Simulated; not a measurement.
Here is the system:

SiO₂:
```
CELL_PARAMETERS angstrom
      2.83624     0.00000     0.00000
      0.00000     2.83624     0.00000
      0.00000     0.00000     9.67919
ATOMIC_POSITIONS crystal
  Si 0.00000 0.00000 0.00000
  Si 0.50000 0.50000 0.50000
  O  0.00000 0.50000 0.08857
  O  0.00000 0.50000 0.58857
  O  0.50000 0.00000 0.41143
  O  0.50000 0.00000 0.91143
```

This is the PBE-relaxed structure.

All from the unnamed program at the PBE level (PAW), unless another level is named. Give the electron effective mass.

0.43, 0.43, 0.75 mₑ (principal values).

Give the band gap.

5.05 eV (indirect).

Predict the smallest direct gap on the standard path.

5.34 eV.

Predict the formation energy from the elements (no fitted shifts).

-2.52 eV/atom.

What about the valence-band maximum?

on the M–Γ line, 48 % of the way from M.

What about the conduction-band minimum?

at Γ.

Space group P4_2/nmc. The cell is a constructed one: a structure type filled with these elements; neither database checked (COD, Materials Project) lists it. It is not the phase usual at ambient conditions (space group No. 92, 152, 154). The cell was relaxed with PBE under the symmetry of its start; whether a distortion lowers the energy is not shown. The references are the lowest solids computed at this level, not always the standard phases (solids in place of the gases).

Potentials: the earlier of the program's two PAW sets.
